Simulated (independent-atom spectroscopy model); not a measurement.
## Ion backscattering of Sr₅Cr₂N₆

Material: Sr₅Cr₂N₆, density 4.581 g/cm³ (from a DFT-relaxed cell). Calculated for a thin film: kinematic factor at the mean atomic weight, Rutherford cross section in the laboratory frame with L'Ecuyer screening, area = atoms × cross section. Energy loss, isotope splitting and nuclear resonances are left out, resolution is ideal, and atoms about as light as the ion give no peak.

Conditions: 2 MeV ⁴He ions, scattering angle 120°.

```
energy (keV)  assignment  relative intensity  kinematic factor  cross section (b/sr)
         825           N                 3.7            0.4127                 0.102
        1587          Cr                15.9            0.7934                  1.31
        1744          Sr               100.0            0.8718                  3.30
```

Task: How do the shares of the listed intensity compare with the atomic fractions?

Result: Sr: 83.6 % of the intensity, 38.5 % of the atoms; Cr: 13.3 % of the intensity, 15.4 % of the atoms; N: 3.1 % of the intensity, 46.2 % of the atoms. The Rutherford cross section grows roughly as Z².
